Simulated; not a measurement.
Given:

TiTe₂:
Space group P6₃/mmc (No. 194); a = b = 3.7577 Å, c = 14.3503 Å, α = β = 90.00°, γ = 120.00°

```csv
atom,site,symmetry,x,y,z
Ti,2c,-6m2,0.3333,0.6667,0.2500
Te,4f,3m.,0.6667,0.3333,0.1262
```

This is the PBE-relaxed structure.

Problem. All from DFT-PBE with PAW potentials, unless another level is named. Predict the electronic character.

Solution. metallic (no gap).

Problem. Give the density of states at the Fermi level.

Solution. 0.27 states/eV per atom (mean over ±0.08 eV).

Problem. And the formation energy from the elements (no fitted shifts)?

Solution. -58 kJ/mol-atom.

Space group P6_3/mmc. A made-up cell: these elements were put on the sites of a structure type; neither database checked (COD, Materials Project) lists it. COD files the formula under space group No. 164, so this cell is another polymorph or a model. Whether it is the stable phase at ambient conditions was not checked. Symmetry was held in the PBE relaxation; whether a distortion lowers the energy is not shown. The run is not spin-polarised. A crystal of weakly bound layers computed without a dispersion correction: the cell and the soft elastic constants depend strongly on that. The references are the lowest solids computed at this level, not always the standard phases. Scalar-relativistic: spin–orbit coupling is off unless named, which matters more the heavier the elements.

Potentials: the later of the program's two PAW sets.
